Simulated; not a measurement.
MoS2: a ladder of calculations

Cell of run 1: a Materials Project structure (computed, not necessarily an observed phase), atoms as given.

```
Mo S
1.0
     3.18543    0.00000    0.00000
    -1.59272    2.75867    0.00000
     0.00000    0.00000   13.17839
Mo S
2 4
Direct
  0.00000 0.00000 0.25000
  0.00000 0.00000 0.75000
  0.33333 0.66667 0.36774
  0.66667 0.33333 0.63226
  0.66667 0.33333 0.86774
  0.33333 0.66667 0.13226
```

Atoms are numbered from 1 in the order listed; like atoms form one site, named after its first atom.

Relaxed positions (PBE, cell held):

```
CELL_PARAMETERS angstrom
3.18543 0.00000 0.00000
-1.59272 2.75867 0.00000
0.00000 0.00000 13.17839
ATOMIC_POSITIONS crystal
Mo 0.00000 0.00000 0.25000
Mo 0.00000 0.00000 0.75000
S 0.33333 0.66667 0.36838
S 0.66667 0.33333 0.63162
S 0.66667 0.33333 0.86838
S 0.33333 0.66667 0.13162
```

All runs are DFT with the program (plane waves and PAW, scalar-relativistic unless spin–orbit coupling is named, Γ-centred meshes, Fermi–Dirac smearing where given) in this cell. Start moments of run 1 as typed (μB): 2 on each Mo, none on the rest.

Run 1: PBE, parallel start moments, atoms as given; 420 eV, 11×11×3 k-points, smearing 0.02 eV.
Run 2: r2SCAN, parallel start moments, at the relaxed atoms; 500 eV, 11×11×3 k-points, smearing 0.02 eV.
Run 3: LDA, parallel start moments, at the relaxed atoms; 420 eV, 11×11×3 k-points, smearing 0.02 eV.

Question: What does each run give, and what moves the gradients most?

Answer: 

| run | Mo V_zz (η) | S V_zz (η) |
| --- | --- | --- |
| 1 | -7.87 (0.00) | -5.74 (0.00) |
| 2 | -7.73 (0.00) | -5.63 (0.00) |
| 3 | -7.75 (0.00) | -5.62 (0.00) |

V_zz in 10²¹ V/m². Against run 1, the gradient tensors on these sites move by at most 0.14 in run 2 (Mo), 0.12 in run 3 (Mo).

Without spin–orbit coupling (the program notes it for Mo) the gradients can shift by some per cent, and by up to a factor of two, as the program warns. Without spin–orbit coupling (the program notes it for Mo) the gradients can shift by some per cent, and by up to a factor of two, as the program warns. In run 2 the program didn't check the stability of the electronic state in full, so a lower one may lie near. In runs 1, 2, 3 the start moments die out. In run 3 the atoms aren't at the calculated equilibrium (largest force 0.49 eV/Å). The cell isn't the equilibrium one in run 3 (calculated pressure -6 GPa), and the entry's cell may itself be off.

Timing: 3 timed runs behind this (inputs of 6 atoms) took 7.8 to 27 s of wall time each, on 4 threads of Intel Xeon Platinum 8259CL (Skylake/Cascade Lake). Launch command: `dft run input.yaml --threads 4 --pin off --max-ram 10240MiB --backend cpu --events-out ev --progress --plain --runs-dir out`. The hosts were shared, so the times are rough. The program was a development build.
